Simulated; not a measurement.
# Energy landscape of MoP$_{2}$

6 relaxations of MoP2 ended in 4 distinct structures. All values below come from PBEsol (plane waves to 420 eV, PAW, scalar-relativistic).

```tsv
#	space group	Pearson	type	E − E(lowest) (eV/atom)	V (Å³/atom)	runs ending here
1	Cmc2₁	oS12	–	0.00	14.36	3
2	I4/mmm	tI6	–	0.32	13.30	1
3	Cm	mS12	–	0.33	14.76	1
4	P6₂22	hP9	–	1.41	22.25	1
```

All are gapless at this level. Cmc2₁, oS12 is the lowest among the structures calculated here.

MoP2 has the orthorhombic space group Cmc2₁ (No. 36), Pearson symbol oS12. Lattice parameters: a = 3.1236 Å, b = 11.1422 Å, c = 4.9520 Å, α = β = γ = 90.00°. Mo on 4a has 7 P at 2.467–2.480 Å and 4 Mo at 3.124–3.233 Å. P1 on 4a sees 1 P at 2.163 Å and 4 Mo at 2.467 Å. P2 on 4a is surrounded by 1 P at 2.163 Å and 3 Mo at 2.474–2.480 Å. (Neighbours: up to the widest gap in distance over summed covalent radii, below 1.35, at either atom; cation-cation and far metal-metal contacts left out.)
(The calculation used a cell of 6 atoms; values per cell refer to that cell.)

Each run could gain symmetry but not lose that of its start, so entries can be saddle points. From databases, or of a type measured for this composition: Cmc2₁, oS12; the others are generated cells (placed on structure types, drawn at random, substituted or restacked) that were not matched to a known phase here. Static energies at zero pressure. The runs use different k-meshes, so differences are rounded accordingly. No spin polarisation in the result. A magnetic state may lie lower.
